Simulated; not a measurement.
LaF3 in space group P6_3/mmc (No. 194; La on 2c, F on 4f, F on 2b) is relaxed with plane-wave PAW PBEsol. What lattice parameters of the conventional cell result?

a = 4.129 Å, c = 7.287 Å.

Give the free coordinates with the occupied sites.

In one choice of origin and axes:

```csv
atom,site,symmetry,x,y,z
La,2c,-6m2,0.3333,0.6667,0.2500
F,4f,3m.,0.6667,0.3333,0.0799
F,2b,-6m2,0.0000,0.0000,0.2500
```

Is it a metal or does it have a gap at this level?

A gap of 6.03 eV, indirect.

The first step of the workflow began from a Materials Project structure, measured or hypothetical; the Crystallography Open Database files this formula in space group No. 194, but the cells were not matched. Whether it is the stable phase at ambient conditions was not checked. Symmetry was held in the PBEsol relaxation; its stability against distortions is not shown here. Scalar-relativistic: spin–orbit coupling is off unless named, which matters more the heavier the elements.

Potentials: the later of the program's two PAW sets.
